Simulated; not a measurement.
Mg2TeS as one 4-atom ordering (P3m1) on the wurtzite lattice, relaxed with r2SCAN: 5 runs in a plane-wave code, each a calculation of independent-particle optics. The symmetry is P3m1 (No. 156, trigonal); a = 4.292 Å, c = 6.981 Å in the conventional setting, 27.84 Å³ an atom. S is surrounded by 4 Mg at 2.44–2.55 Å; Te is surrounded by 4 Mg at 2.72–2.80 Å; Mg is surrounded by 1 S at 2.44 Å and 3 Te at 2.72 Å; Mg is surrounded by 3 S at 2.55 Å and 1 Te at 2.80 Å. All values are calculated for a non-magnetic cell, which may be hypothetical.

```yaml
crystal:
  lattice:
    - [4.29200, 0.00000, 0.00000]
    - [-2.14600, 3.71698, 0.00000]
    - [0.00000, 0.00000, 6.98122]
  atoms:
    - { symbol: S, position: [0.66667, 0.33333, 0.00578] }
    - { symbol: Te, position: [0.33333, 0.66667, 0.49519] }
    - { symbol: Mg, position: [0.66667, 0.33333, 0.65560] }
    - { symbol: Mg, position: [0.33333, 0.66667, 0.09343] }
```

On meshes this coarse, single peaks can be features of the mesh. No local fields, no excitons; the zone sum runs over the cells of the mesh, and ε∞ includes the bands left out of the spectrum. Up to four peaks are listed, those above 15 % of the tallest and inside the complete range; the four can differ from row to row. Rows marked drawn have settings drawn at random (some not listed).

```csv
functional,k mesh,broadening (eV),scissors (eV),range (eV),settings,direct gap on the mesh before scissors (eV),ε∞ xx,ε∞ yy,ε∞ zz,complete up to (eV),tallest peaks of mean ε₂ (eV)
PBE,6×6×4,0.1,0.00,0–13,chosen,1.58,5.36,5.36,5.60,13.0,4.60 5.35 6.45 6.95
r2SCAN,6×6×4,0.1,0.00,0–13,chosen,2.15,4.73,4.73,4.91,13.0,5.20 5.60 5.95 7.00
PBE,6×6×4,0.1,0.81 (to HSE06),0–13,chosen,1.58,4.83,4.83,5.01,13.0,5.40 6.15 7.25 7.75
PBE,6×6×2,0.4,0.30,2–15,drawn,1.58,5.16,5.16,5.37,15.0,5.60
```

Question: Estimate from these rows what the further settings give.
```tsv
functional	k mesh	broadening (eV)	scissors (eV)	range (eV)	settings
PBE	6×6×2	0.4	0.60	2–30	drawn
```

Answer:
```csv
functional,k mesh,broadening (eV),scissors (eV),range (eV),settings,direct gap on the mesh before scissors (eV),ε∞ xx,ε∞ yy,ε∞ zz,complete up to (eV),tallest peaks of mean ε₂ (eV)
PBE,6×6×2,0.4,0.60,2–30,drawn,1.58,4.96,4.96,5.16,30.0,5.90
```

Spin-orbit coupling is left out, which matters wherever the heavy atoms make up the band edges.

Time and hardware: 5 timed runs behind this (inputs of 4 atoms) needed 45 to 98 s of wall time each (median 71 s), on 4 threads of Arm Neoverse V1. Launch command: `dft run input.yaml --threads 4 --pin off --max-ram 3686MiB --backend cpu --events-out ev --progress --plain --runs-dir out`. The hosts were shared with other jobs. The program was a development build.
